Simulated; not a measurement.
Energy ranking of ZrNbGe2 structures

These are results of DFT PBE, scalar-relativistic, plane waves, PAW, not measurements. Settings: cutoff 420 eV, Γ-centred meshes spaced at most about 0.3 Å⁻¹, and about 0.25 Å⁻¹ or finer for metals (2π included), Gaussian smearing. No spin polarisation.

Formation energies are uncorrected and refer to the elements' standard structures at the same level.

All energies are static (0 K, no zero-point motion). Only the structures computed here compete, so a lower one can exist.

Invented guesses were relaxed alike, and ends that match in structure were merged. ΔE counts from the first row. Coordination counts Ge atoms around Nb and Zr (those within 1.25 times the shortest such distance or 1.15 times the sum of covalent radii, 1.27 where that leaves under three). The ends were matched against large subsets of the Crystallography Open Database and the Materials Project, so a missing match doesn't prove that a structure is unreported.

| # | reached from | type and space group | atoms | Å³/atom | coordination | ΔE (meV/atom) | gap on mesh (eV) | in databases |
| --- | --- | --- | --- | --- | --- | --- | --- | --- |
| 1 | RbCeTe2 type (R-3m) | R-3m (No. 166) | 4 | 19.3 | Zr 6, Nb 6 | 0 | 0.00 | no match |
| 2 | LiGdS2 type (P4/mmm) | P4/mmm (No. 123) | 4 | 19.3 | Zr 6, Nb 6 | 30 | 0.00 | no match |
| 3 | random cell | I4/mmm (No. 139) | 4 | 17.9 | Zr 8, Nb 8 | 109 | 0.00 | no match |
| 4 | random cell | P6mm (No. 183) | 4 | 24.2 | Zr 6, Nb 6 | 897 | 0.00 | no match |

The lowest: Space group R-3m (No. 166), trigonal, a = 3.778 Å, c = 18.721 Å. Around Zr lie 6 Ge at 2.72 Å; Nb is surrounded by 6 Ge at 2.64 Å; Ge is surrounded by 3 Nb at 2.64 Å and 3 Zr at 2.72 Å. Its energy over the elements is −0.44 eV/atom. Whether it is stable depends on the other phases of the system, which aren't compared here. An observed structure of this formula, if there is one, may be missing.

Space group R-3m:H (No. 166). a = 3.778 Å, b = 3.778 Å, c = 18.721 Å, α = 90.00°, β = 90.00°, γ = 120.00°
```
atom  site  symmetry       x       y       z
  Zr    3a       -3m  0.0000  0.0000  0.0000
  Nb    3b       -3m  0.3333  0.6667  0.1667
  Ge    6c        3m  0.0000  0.0000  0.2463
```

The second: Space group P4/mmm (No. 123), tetragonal, a = 3.796 Å, c = 5.358 Å. Zr has 6 Ge at 2.68 Å; Nb has 6 Ge at 2.68 Å; Ge on its first site has 2 Zr at 2.68 Å and 4 Nb at 2.68 Å; around Ge on its second site lie 2 Nb at 2.68 Å and 4 Zr at 2.68 Å. Counting Ge atoms around Nb and Zr, the first and the second both have Zr 6, Nb 6. Cells relaxed within their symmetry can be saddle points.

```cif
data_structure
_symmetry_space_group_name_H-M 'P 1'
_symmetry_Int_Tables_number 1
_cell_length_a 3.7957
_cell_length_b 3.7957
_cell_length_c 5.3581
_cell_angle_alpha 90.000
_cell_angle_beta 90.000
_cell_angle_gamma 90.000
_cell_volume 77.20
loop_
_atom_site_label
_atom_site_type_symbol
_atom_site_fract_x
_atom_site_fract_y
_atom_site_fract_z
_atom_site_occupancy
Zr1 Zr 0.00000 0.00000 0.00000 1
Nb1 Nb 0.50000 0.50000 0.50000 1
Ge1 Ge 0.00000 0.00000 0.50000 1
Ge2 Ge 0.50000 0.50000 0.00000 1
```

Some types were kept out of the candidates beforehand, so the set may lack a known form.
